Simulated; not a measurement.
# Polymorphs of Cs2HfTe3

All numbers below come from DFT PBE, scalar-relativistic, plane waves, PAW. All cells share a 420 eV cutoff and Γ-centred k meshes spaced at most about 0.3 Å⁻¹ (about 0.25 or finer for metals, 2π included). No spin polarisation.

Energies over the elements count from the elements' standard structures at the same level, with no fitted energy shifts.

All energies are static (0 K, no zero-point motion). Only the structures computed here compete, so a lower one can exist. Spin–orbit coupling, which can matter for Hf and Te, is left out. The reference form of Te is held partly by dispersion forces, which this level lacks.

Invented guesses were relaxed alike, and ends that match in structure were merged. ΔE counts from the first row. Coordination counts Te atoms around Cs and Hf (those within 1.25 times the shortest such distance or 1.15 times the sum of covalent radii; a plus sign parts nearer from farther groups; the shortest distance is added where it is long for a bond). The ends were matched against large subsets of the Crystallography Open Database and the Materials Project, so a missing match doesn't prove that a structure is unreported.

```
#           reached from  type and space group  atoms  Å³/atom            coordination  ΔE (meV/atom)  gap on mesh (eV)  in databases
1    Y2AlCo3 type (R-3m)        R-3m (No. 166)      6     37.9            Cs 3+6, Hf 6              0              0.00      no match
2            random cell        R-3m (No. 166)      6     45.7              Cs 3, Hf 6            552              0.00      no match
3  HoB2Rh3 type (P6/mmm)      P6/mmm (No. 191)      6     41.7  Cs 6, Hf 12 from 4.6 Å           1134              0.00      no match
```

The lowest: Space group R-3m (No. 166), trigonal, a = 8.007 Å, c = 12.275 Å. Around Cs lie 1 Cs at 3.21 Å, 3 Te at 3.40 Å, 6 Te at 4.31 Å and 4 Hf at 4.53–4.64 Å; Hf is surrounded by 6 Te at 3.09 Å and 8 Cs at 4.53–4.64 Å; Te has 2 Hf at 3.09 Å and 2 Cs at 3.40 Å. Its energy over the elements is −0.57 eV/atom. Whether it is stable depends on the other phases of the system, which aren't compared here. An observed structure of this formula, if there is one, may be missing.

```cif
data_structure
_symmetry_space_group_name_H-M 'P 1'
_symmetry_Int_Tables_number 1
_cell_length_a 6.1734
_cell_length_b 6.1734
_cell_length_c 6.1734
_cell_angle_alpha 80.855
_cell_angle_beta 80.855
_cell_angle_gamma 80.855
_cell_volume 227.17
loop_
_atom_site_label
_atom_site_type_symbol
_atom_site_fract_x
_atom_site_fract_y
_atom_site_fract_z
_atom_site_occupancy
Cs1 Cs 0.63061 0.63061 0.63061 1
Cs2 Cs 0.36939 0.36939 0.36939 1
Hf1 Hf 0.00000 0.00000 0.00000 1
Te1 Te 0.00000 0.50000 0.00000 1
Te2 Te 0.50000 0.00000 0.00000 1
Te3 Te 0.00000 0.00000 0.50000 1
```

The second: Space group R-3m (No. 166), trigonal, a = 6.492 Å, c = 22.557 Å. Cs has 3 Te at 3.65 Å, 3 Cs at 3.96 Å and 1 Hf at 4.39 Å; Hf is surrounded by 6 Te at 3.25 Å and 2 Cs at 4.39 Å; around Te lie 2 Hf at 3.25 Å, 4 Te at 3.25 Å and 2 Cs at 3.65 Å. Counting Te atoms around Cs and Hf, the first has Cs 3+6, Hf 6 and the second has Cs 3, Hf 6. Cells relaxed within their symmetry can be saddle points. Some types were kept out of the candidates beforehand, so the set may lack a known form.
